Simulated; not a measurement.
Crystals of one structure type (CsCl type), relaxed and computed with DFT-r²SCAN with PAW potentials.

| crystal | a (Å) | ΔH_f (eV/atom) | B₀ by P(V) fit (GPa) |
|---|---|---|---|
| MoSe | 3.135 | 0.13 | 192 |
| MoPd | 3.140 | 0.54 | 229 |
| TeMo | 3.322 | 0.41 | 163 |
| MoW | 3.161 | -0.01 | 295 |

Constructed cells (a structure type filled with these elements, in neither database checked): MoSe, CsCl type. Typed or built starts, not in the databases checked: MoPd, CsCl type; TeMo, CsCl type; MoW, CsCl type. Unstable at this level: MoPd, CsCl type. All cells were relaxed under the symmetry of their starts (and spin orders); stability against distortions was not tested throughout. Rows with no word on spin ran without spin polarisation. Spin–orbit coupling is left out wherever it is not named.

Potentials: the earlier of the program's two PAW sets.

Formation energies count from the lowest solids of the elements computed at the same level, not from gases.
